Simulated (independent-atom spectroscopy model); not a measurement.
## TbNd₃: ion backscattering

Material: TbNd₃, density 6.996 g/cm³ (from a DFT-relaxed cell). Calculated for a thin film: kinematic factor at the mean atomic weight, Rutherford cross section in the laboratory frame with L'Ecuyer screening, area = atoms × cross section. Energy loss, isotope splitting and nuclear resonances are left out, resolution is ideal, and atoms about as light as the ion give no peak.

Conditions: 3 MeV ⁷Li ions, scattering angle 150°.

```
energy (keV)  assignment  relative intensity  kinematic factor  cross section (b/sr)
        2502          Nd               100.0            0.8339                  5.27
        2544          Tb                39.1            0.8480                  6.18
```
